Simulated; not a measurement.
MgTl (CsCl type)

```yaml
crystal:
  lattice:
    - [3.69260, 0.00000, 0.00000]
    - [0.00000, 3.69260, 0.00000]
    - [0.00000, 0.00000, 3.69260]
  atoms:
    - { symbol: Mg, position: [0.00000, 0.00000, 0.00000] }
    - { symbol: Tl, position: [0.50000, 0.50000, 0.50000] }
```

The slice is a {110} plane (indices of the conventional cell) through the point (0.500, 0.500, 0.500) (fractional), spanned by u = [100] and v = [011] in vectors of this cell: u (3.69 Å) and v (5.22 Å, at 90° to u). It covers one period; positions are fractions (u, v).

These are PBE (plane waves to 420 eV, PAW, scalar-relativistic) values and carry that method's errors. k mesh 13×13×13. Near the nuclei the fields are pseudised (PAW); where an atom keeps semicore shells as valence, they peak there. MgTl was relaxed with its symmetry unable to fall. Spin-orbit coupling is left out, though Tl is heavy.

Three fields on this plane, each scaled to ten steps between its own extremes (0 low, 9 high; the total valence density on a logarithmic scale, the potential cut 8 eV below its top; x marks points blanked near nuclei; v = 0 in the bottom row):

Map A
```
|xxxxx95311359xxxx|
|xxxxx85211258xxxx|
|xxxx9642112469xxx|
|xxx975311113579xx|
|99865321111235689|
|65543211111123455|
|33322211111122233|
|1111112xxxx211111|
|000112xxxxxx21100|
|00001xxxxxxxx1000|
|00002xxxxxxxx2000|
|0000xxxxxxxxxx000|
|00002xxxxxxxx2000|
|00001xxxxxxxx1000|
|000112xxxxxx21100|
|1111112xxxx211111|
|33322211111122233|
|65543211111123455|
|99865321111235689|
|xxx975311113579xx|
|xxxx9642112469xxx|
|xxxxx85211258xxxx|
|xxxxx95311359xxxx|
|xxxxx96311369xxxx|
```

Map B
```
|xxxxx97644679xxxx|
|xxxxx98644689xxxx|
|xxxx9886556889xxx|
|xxx999876678999xx|
|99999998888999999|
|89999998778999999|
|88899852112589988|
|7889730xxxx037988|
|788830xxxxxx03888|
|88860xxxxxxxx0688|
|88840xxxxxxxx0488|
|8983xxxxxxxxxx389|
|88840xxxxxxxx0488|
|88860xxxxxxxx0688|
|788830xxxxxx03888|
|7889730xxxx037988|
|88899852112589988|
|89999998778999999|
|99999998888999999|
|xxx999876678999xx|
|xxxx9886556889xxx|
|xxxxx98644689xxxx|
|xxxxx97644679xxxx|
|xxxxx97644679xxxx|
```

Map C
```
|xxxxx05899850xxxx|
|xxxxx16999961xxxx|
|xxxx0479999740xxx|
|xxx026899998620xx|
|00135788888875310|
|45667766666677665|
|88877542222457788|
|9987530xxxx035789|
|998630xxxxxx03689|
|99851xxxxxxxx1589|
|99740xxxxxxxx0479|
|9974xxxxxxxxxx479|
|99740xxxxxxxx0479|
|99851xxxxxxxx1589|
|998630xxxxxx03689|
|9987530xxxx035789|
|88877542222457788|
|45667766666677665|
|00135788888875310|
|xxx026899998620xx|
|xxxx0479999740xxx|
|xxxxx16999961xxxx|
|xxxxx05899850xxxx|
|xxxxx05899850xxxx|
```

Problem. Assign the maps to these fields: electron localisation function (ELF); valence electron density; electrostatic potential energy of an electron, from the cell's mean.

Solution. A is the valence electron density; B is the electron localisation function (ELF); C is the electrostatic potential energy of an electron, from the cell's mean.
